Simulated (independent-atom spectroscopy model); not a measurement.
Calculated thin-foil intensities (RBEB ionisation, xraylib yields and rates) for an ideal detector. Only a fixed set of main lines is modelled (Kα, Kβ; from Sc Lℓ, Lη, Lα, Lβ1-4,6,15, Lγ1-3; from Gd Mα and Mβ, which are rough), and Siegbahn partners within 80 eV are merged at their weighted mean. Lines under 0.5 % are left out. Conditions: 60 keV beam, spectrum up to 20 keV.

**Question.** Which composition gives this spectrum?

| energy (keV) | relative intensity |
| --- | --- |
| 0.615 | 10.1 |
| 0.628 | 2.7 |
| 0.704 | 94.9 |
| 0.718 | 27.1 |
| 0.792 | 5.4 |
| 1.185 | 45.0 |
| 1.217 | 17.9 |
| 1.487 | 33.1 |
| 5.362 | 2.5 |
| 6.050 | 0.72 |
| 6.054 | 61.1 |
| 6.400 | 100.0 |
| 6.687 | 5.1 |
| 6.713 | 26.8 |
| 6.832 | 7.3 |
| 6.867 | 0.59 |
| 7.058 | 13.4 |
| 7.102 | 10.4 |
| 7.790 | 4.7 |
| 8.098 | 3.0 |

In this model the signal per atom, relative to the largest, is 1.00 for the peak at 6.400, 0.917 for the peak at 6.054, 0.994 for the peak at 1.487.

A. GdAl₆Fe₆
B. Gd₂AlFe₃
C. Gd₂Al₃Fe₆
D. GdAl₈Fe₄

**Answer.** B. Assignments: 0.615 Fe Lℓ, 0.628 Fe Lη, 0.704 Fe Lα1,2, 0.718 Fe Lβ1, 0.792 Fe Lβ3,4, 1.185 Gd Mα1,2, 1.217 Gd Mβ, 1.487 Al Kα1,2, 5.362 Gd Lℓ, 6.050 Gd Lη, 6.054 Gd Lα1,2, 6.400 Fe Kα1,2, 6.687 Gd Lβ4, 6.713 Gd Lβ1, 6.832 Gd Lβ3, 6.867 Gd Lβ6, 7.058 Fe Kβ1,3, 7.102 Gd Lβ2,15, 7.790 Gd Lγ1, 8.098 Gd Lγ2,3. Intensity over signal per atom gives Fe 100.0/1.00 ≈ 100, Gd 61.1/0.917 ≈ 67, Al 33.1/0.994 ≈ 33, in the ratio 3 : 2 : 1.
